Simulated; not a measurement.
Consider the following.

Ga2S3:
```yaml
crystal:
  lattice:
    - [5.71897, 3.27508, 0.00000]
    - [-5.71897, 3.27508, 0.00000]
    - [-3.68059, 0.00000, 6.10261]
  atoms:
    - { symbol: Ga, position: [0.86177, 0.26784, 0.38031] }
    - { symbol: Ga, position: [0.73216, 0.13823, 0.88031] }
    - { symbol: Ga, position: [0.55416, 0.64132, 0.37004] }
    - { symbol: Ga, position: [0.35868, 0.44584, 0.87004] }
    - { symbol: S, position: [0.57385, 0.25421, 0.49685] }
    - { symbol: S, position: [0.74579, 0.42615, 0.99685] }
    - { symbol: S, position: [0.23933, 0.58293, 0.48651] }
    - { symbol: S, position: [0.41707, 0.76067, 0.98651] }
    - { symbol: S, position: [0.08932, 0.09413, 0.01727] }
    - { symbol: S, position: [0.90587, 0.91068, 0.51727] }
```

This is the PBE-relaxed structure. Cartesian axes are those of the cell as given.

### Question
All from the unnamed program at the PBE level (PAW), unless another level is named. Give the band gap.

### Answer
1.67 eV (smallest direct gap 1.68 eV).

### Question
Next, the conduction-band minimum?

### Answer
at Γ.

### Question
And the valence-band maximum?

### Answer
on the Γ–C line, 23 % of the way from Γ (k = 0.083, 0.083, 0.000).

Space group Cc. The first step of the workflow began from a Materials Project structure, measured or hypothetical; the Crystallography Open Database files this formula in space group No. 9, but the cells were not matched. Whether it is the stable phase at ambient conditions was not checked. The cell was relaxed with PBE under the symmetry of its start; whether a distortion lowers the energy is not shown. Spin–orbit coupling is left out wherever it is not named.

Potentials: the earlier of the program's two PAW sets.
